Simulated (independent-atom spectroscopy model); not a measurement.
Calculated: refractive index n = 1 − δ + i β from Henke atomic scattering factors, independent atoms; the tables cover 30 eV to 30 keV.

The intended calculation: K₂SrTh₂Mo₆O₂₄, density 5.065 g/cm³, photon energy 6403.8 eV.

Q: This was typed. What does the program do?

```yaml
formula: K24Sr6Th2MoO2
density: 5.065   # g/cm3
photon_energy: 6403.8   # eV
```

A: It runs and returns δ = 2.296e-05, β = 2.437e-06. The atom counts were typed in reverse order, K₂₄Sr₆Th₂MoO₂ for K₂SrTh₂Mo₆O₂₄. The sound input gives δ = 2.239e-05 and β = 2.232e-06.
